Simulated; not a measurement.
Zr₃N₄ in space group I-43d (No. 220; N on 16c, Zr on 12a) under volume change, plane-wave PAW r²SCAN, shape and atoms relaxed at each volume.

```csv
V (Å³/atom),E − E(relaxed) (meV/atom),P (GPa),gap on the k-mesh (eV)
10.112,72.9,26.31,1.19
10.446,29.7,15.57,1.10
10.779,6.7,6.82,1.02
11.112,0.0,0.01,1.01
11.446,[?],[?],[?]
11.779,19.6,-8.46,1.24
12.113,[?],[?],[?]
```

Task: Complete the blanks.

Result: 
- 12.113, E − E(relaxed) (meV/atom): 39.8
- 12.113, P (GPa): -10.87
- 12.113, gap on the k-mesh (eV): 1.43
- 11.446, E − E(relaxed) (meV/atom): 5.5
- 11.446, P (GPa): -4.77
- 11.446, gap on the k-mesh (eV): 1.09

Task: What does a third-order Birch–Murnaghan fit give for V₀, B₀ and B′?

Result: V₀ = 11.12 Å³/atom, B₀ = 188 GPa, B′ = 8.5.

The r²SCAN relaxation kept the symmetry of its start; of distortions, only those at the zone centre were tested. No spin polarisation was allowed. Scalar-relativistic: spin–orbit coupling is off unless named, which matters more the heavier the elements.

Potentials: the later of the program's two PAW sets.
